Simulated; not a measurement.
An unnamed-code run. Input:

Unnamed-code input:
```yaml
crystal:
  lattice:
    - [4.236408065, 0.0, 0.0]
    - [0.0, 4.236408065, 0.0]
    - [0.0, 0.0, 2.6903864906]
  atoms:
    - { symbol: Si, position: [0.0, 0.0, 0.0] }
    - { symbol: Si, position: [0.5, 0.5, 0.5] }
    - { symbol: O, position: [0.3069948992, 0.3069948992, 0.0] }
    - { symbol: O, position: [0.8069948992, 0.1930051008, 0.5] }
    - { symbol: O, position: [0.1930051008, 0.8069948992, 0.5] }
    - { symbol: O, position: [0.6930051008, 0.6930051008, 0.0] }
kpoints:
  mp_grid: { grid: [7, 7, 10] }
basis: { xc_grid: 2 }
hamiltonian:
  xc: pbe
  pseudopotentials: { kind: paw }
scf:
  occupations: { method: gaussian, width: 0.01 }
relax:
  f_tol: 0.01
  max_steps: 60
  cell: { stress_tol: 0.03 }
output: { eigenvalues: true }
```

Output (shortened):

```
Relaxation: its limit of steps is 60 (relax.max_steps)
Pseudopotentials: kind: paw
Pseudopotential: Si, paw, valence charge 4
Pseudopotential: O, paw, valence charge 6
Functional definition: PBE
Crystal: 6 atoms, lattice volume = 48.285 Å³
Basis set: ecut = 420 eV, 961 PW (Γ), exchange–correlation on 60×60×36 points (8 copies of the dense FFT grid, shifted against one another)
Bands: 22, of which v1, the nominal top of the filled ones, is band 16 counted from 1 (15 counted from 0)
Symmetry: 16 space group operations
Space group: P42/mnm (ITA 136), of the structure as read, at distance tolerance 3.6e-5 Å
k-points: 60 of 490
Initial wavefunctions: pseudopotential atomic-orbital guess
Eigensolver: davidson
Functional: x = pbe(κ = 0.804, μ = 0.2195149727645171), c = pbe(β = 0.06672455060314922)
SCF iter   1: F=—  HF=-3547.017893 eV  |F-HF|=—  |Δ(HF+E_count)|=         —  Δρ=2.82e-3  dr2=1.23e-3  ethr=1.77e-3  ⟨swp⟩=6.2  Hψ=7175  notcnv=0
all-band conjugate gradients solve this SCF's bands
preconditioner: auto → none
SCF iter   2: F=—  HF=-3547.018737 eV  |F-HF|=—  |Δ(HF+E_count)|=   8.44e-4  Δρ=1.44e-3  dr2=3.13e-4  ethr=3.83e-6  ⟨swp⟩=2.4  Hψ=3024  notcnv=0  defer=103
SCF iter   3: F=—  HF=-3547.018856 eV  |F-HF|=—  |Δ(HF+E_count)|=   1.18e-4  Δρ=6.04e-4  dr2=5.40e-5  ethr=9.78e-7  ⟨swp⟩=2.0  Hψ=2180  notcnv=0  defer=103
SCF iter   4: F=—  HF=-3547.018884 eV  |F-HF|=—  |Δ(HF+E_count)|=   2.78e-5  Δρ=9.11e-5  dr2=2.59e-6  ethr=1.69e-7  ⟨swp⟩=2.2  Hψ=2117  notcnv=0  defer=103
SCF iter   5: F=—  HF=-3547.018883 eV  |F-HF|=—  |Δ(HF+E_count)|=   2.62e-7  Δρ=2.10e-5  dr2=1.22e-7  ethr=8.08e-9  ⟨swp⟩=2.1  Hψ=2051  notcnv=0  defer=103
SCF iter   6: F=-3547.018883 eV  HF=-3547.018883 eV  |F-HF|=2.47e-9  |Δ(HF+E_count)|=   1.26e-8  Δρ=5.32e-6  dr2=7.39e-9  ethr=3.13e-10  ⟨swp⟩=7.7  Hψ=5465  notcnv=0
SCF 1 converged in 6 iterations: F = -3547.018883 eV  dr2 = 7.39e-9
relax step   1: F+E_penalty+E_count = -3547.01888330 eV  Δ(F+E_penalty+E_count) = +0.000e0 eV  max|allowed force component| = 3.677e-4 eV/Å  Δτ_max = 0.0000 Å  P = -0.020 GPa  Ω = 48.285 Å³  (6 SCF iters, dr2 threshold 1.00e-7 eV, accepted)
Crystal: 6 atoms, lattice volume = 48.285 Å³
Initial density: handed on by an earlier stage of this run
Initial wavefunctions: pseudopotential atomic-orbital guess (no wavefunctions were taken with the density)
iter 1 solved again at ethr=1.77e-7 eV; its pass at ethr=3.10e-3 eV (dr2=5.68e-5 eV) is discarded
SCF iter   1: F=—  HF=-3547.018899 eV  |F-HF|=—  |Δ(HF+E_count)|=         —  Δρ=5.75e-6  dr2=4.89e-9  ethr=1.77e-7  ⟨swp⟩=3.0  Hψ=11141  notcnv=0
preconditioner: auto → none
SCF iter   2: F=—  HF=-3547.018883 eV  |F-HF|=—  |Δ(HF+E_count)|=   1.59e-5  Δρ=2.60e-6  dr2=1.65e-9  ethr=1.53e-11  ⟨swp⟩=3.1  Hψ=3204  notcnv=0
SCF iter   3: F=—  HF=-3547.018883 eV  |F-HF|=—  |Δ(HF+E_count)|=  5.73e-10  Δρ=1.27e-6  dr2=2.51e-10  ethr=5.15e-12  ⟨swp⟩=2.2  Hψ=2143  notcnv=0
SCF iter   4: F=—  HF=-3547.018883 eV  |F-HF|=—  |Δ(HF+E_count)|=  3.20e-10  Δρ=4.25e-7  dr2=4.03e-11  ethr=1.00e-12  ⟨swp⟩=2.5  Hψ=2310  notcnv=0
SCF iter   5: F=-3547.018883 eV  HF=-3547.018883 eV  |F-HF|=9.09e-13  |Δ(HF+E_count)|=  2.73e-11  Δρ=8.43e-8  dr2=2.48e-12  ethr=1.00e-12  ⟨swp⟩=5.8  Hψ=5695  notcnv=0
SCF 2 converged in 5 iterations: F = -3547.018883 eV  dr2 = 2.48e-12
relax step   2: F+E_penalty+E_count = -3547.01888330 eV  Δ(F+E_penalty+E_count) = -3.050e-9 eV  max|allowed force component| = 3.893e-4 eV/Å  Δτ_max = 0.0000 Å  P = -0.020 GPa  Ω = 48.285 Å³  stress off target by 2.56e-2 GPa  SCF on the basis re-selected at this cell (its energy is not comparable with the rows above)  (5 SCF iters)
basis re-selected at this cell: Δ(F+E_penalty+E_count) = -3.050e-9 eV, ΔP =  0.000 GPa vs the last step
the relaxation is at rest under the 16 symmetry operations that the run kept from its start: a minimum is not shown …
SCF converged after 5 iterations
Stability not checked (too_few_readings)
Free energy (F): -3547.018883 eV
Harris-Foulkes:  -3547.018883 eV  (|F-HF|=9.09e-13)
Internal energy: -3547.018883 eV  (E = F + TS)
E sigma→0 (E₀):  -3547.018883 eV
Fermi energy:    12.514478 eV
--- Per-component energies (eV) ---
  E_band       = 52.947006
  E_kinetic    = 810.590745
  E_local      = -1244.903158  (includes V_loc(G=0)·N_el)
  E_nonlocal   = 235.667768
  E_hartree    = 440.980316
  E_xc         = -411.039132
  E_vxc        = -478.419887  (∫ρ·V_xc dr)
  E_paw        = -1661.187850  (= ΣΔE_a)
  E_vpaw       = -151.959355  (= ΣTr[D̂ρ^β])
  E_aug_tail   = 0.010307  (compensation charges beyond the density's cutoff)
  E_ewald      = -1717.137880
  E_smearing   =  0.000000  (= −TS)
  E_closure    = 0.000000  (closes the sum)
  Σ components = -3547.018883   (vs F -3547.018883, Δ=0.00e0)
  [band-id]    e_kinetic+e_local+e_nonlocal+2·e_hartree+e_vxc+e_vpaw+e_augmentation_tail = 52.947052   (vs E_band 52.947006, Δ=4.59e-5)
--- Forces (eV/Å), atoms counted from 1 ---
  atom   1  Si     0.00000000     0.00000000     0.00000000
  atom   2  Si     0.00000000     0.00000000     0.00000000
  atom   3  O     -0.00038927    -0.00038927     0.00000000
  atom   4  O     -0.00038927     0.00038927     0.00000000
  atom   5  O      0.00038927    -0.00038927     0.00000000
  atom   6  O      0.00038927     0.00038927     0.00000000
  max |Σ_I F_I| component: 2.60e-18 eV/Å
--- Stress (GPa, compression-positive) ---
       -0.025572       0.000000       0.000000
        0.000000      -0.025572       0.000000
        0.000000       0.000000      -0.008527
  P = ⅓ Tr σ = -0.0199 GPa (-0.199 kbar)
  The stress holds the Pulay correction. Without it, at fixed plane waves, as pw.x and ABINIT print it: P = -1.0518 GPa
  The stress includes an estimate of the error left by incomplete SCF convergence (largest component -0.0001 GPa).
--- Band table (eV; the first three rows and the last of 60) ---
  k-point 0: bands = ["-12.1960", "-8.7428", "-8.7428", "-8.5812", "-0.6004", "3.7808", "3.7808", "4.0753", "4.8021", "5.0498", "6.9851", "6.9851", "7.5017", "9.1457", "9.1457", "9.9950", "15.0340", "16.6228", "18.3151", "18.3151", "21.0978", "21.5301"]
  k-point 1: bands = ["-12.0672", "-8.6774", "-8.6774", "-8.5625", "-0.5509", "3.8910", "3.8910", "4.2167", "4.4278", "4.8740", "6.5364", "6.5364", "7.0000", "9.0562", "9.0562", "9.8857", "15.5419", "17.3145", "18.8861", "18.8861", "20.4548", "22.2141"]
  k-point 2: bands = ["-11.6915", "-8.5488", "-8.4990", "-8.4990", "-0.4327", "3.6981", "4.2085", "4.2085", "4.2112", "4.6326", "5.5069", "5.5069", "6.0509", "8.7691", "8.7691", "9.5415", "16.5500", "18.8478", "19.9851", "20.2345", "20.2345", "23.0772"]
  k-point 59: bands = ["-9.3403", "-9.3235", "-8.1935", "-8.1650", "-0.4623", "-0.3541", "2.1733", "2.2105", "4.7225", "5.4799", "5.6673", "6.3562", "8.1410", "8.1823", "8.4556", "8.5659", "16.9030", "16.9267", "20.6767", "20.7843", "21.5657", "21.6951"]
  band table: 22 of 22 bands, residual norms ≤ 1.0e-3 eV
--- Relaxed structure (1 steps of the walk, 1 accepted, 1 SCFs on fresh bases) ---
  F+E_penalty+E_count = -3547.01888330 eV   max|allowed force component| = 3.893e-4 eV/Å   (the final SCF, on the basis selected at the relaxed cell)
to start a new deck from the relaxed geometry:
  cell:  # Å, volume = 48.2848 Å³
    - [4.236408065, 0.0, 0.0]
    - [0.0, 4.236408065, 0.0]
    - [0.0, 0.0, 2.6903864906]
  atoms:
    - { symbol: Si, position: [0.0, 0.0, 0.0] }
    - { symbol: Si, position: [0.5, 0.5, 0.49999999999999994] }
    - { symbol: O, position: [0.3069948992, 0.3069948992, 0.0] }
    - { symbol: O, position: [0.8069948992000001, 0.1930051008, 0.49999999999999994] }
    - { symbol: O, position: [0.1930051008, 0.8069948992000001, 0.49999999999999994] }
    - { symbol: O, position: [0.6930051008, 0.6930051008, 0.0] }
```

Cost: roughly 4 core-seconds on shared cores.

Space group P4_2/mnm (rutile). This is a known high-pressure phase of the composition, computed here at zero pressure and temperature. The cell was relaxed with PBE under the symmetry of its start; its stability against distortions is not shown here.

Potentials: the later of the program's two PAW sets.

The unnamed code is a plane-wave DFT program.
